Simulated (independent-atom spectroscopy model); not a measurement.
X-ray reflectivity of TiSi₂ / MoS₂ / Cu / Al₂O₃

Calculated: specular X-ray reflectivity by Parratt recursion with Névot-Croce roughness and Henke factors; no beam divergence or background; θ is the grazing angle of incidence, not 2θ. Photon energy 8047.8 eV; layers from the top.

| layer | density (g/cm³) | thickness (nm) | roughness of its top (nm) |
| --- | --- | --- | --- |
| TiSi₂ | 3.73 | 44.4 | 0.47 |
| MoS₂ | 4.67 | 14.8 | 0.76 |
| Cu | 8.73 | 55.4 | 0.92 |
| Al₂O₃ | 3.95 | substrate | 0.47 |

(θ (°), log₁₀ R): (0.060, -0.01), (0.070, -0.01), (0.080, -0.01), (0.090, -0.01), (0.100, -0.02), (0.110, -0.02), (0.120, -0.02), (0.130, -0.02), (0.140, -0.03), (0.150, -0.03), (0.160, -0.03), (0.170, -0.03), (0.180, -0.04), (0.190, -0.04), (0.200, -0.05), (0.210, -0.05), (0.220, -0.06), (0.230, -0.06), (0.240, -0.08), (0.250, -0.09), (0.260, -0.12), (0.270, -0.17), (0.280, -0.35), (0.290, -0.63), (0.300, -0.42), (0.310, -0.89), (0.320, -1.17), (0.330, -0.51), (0.340, -0.65), (0.350, -1.71), (0.360, -0.72), (0.370, -0.51), (0.380, -0.71), (0.390, -1.08), (0.400, -0.82), (0.410, -0.73), (0.420, -1.11), (0.430, -1.48), (0.440, -1.93), (0.450, -1.40), (0.460, -1.64), (0.470, -1.38), (0.480, -1.31), (0.490, -2.28), (0.500, -2.29), (0.510, -2.46), (0.520, -2.02), (0.530, -1.53), (0.540, -1.83), (0.550, -3.90), (0.560, -2.32), (0.570, -2.97), (0.580, -2.18), (0.590, -1.72), (0.600, -1.94), (0.610, -3.19), (0.620, -2.74), (0.630, -3.13), (0.640, -2.72), (0.650, -1.97)

The reflectivity stays below one half from 0.28° on. Away from its ends the grid shows 11 minima deeper than 0.02 in log₁₀ R, and log₁₀ R is -2.0 at 0.65°. Above the critical angle this step would barely resolve the fastest fringes.
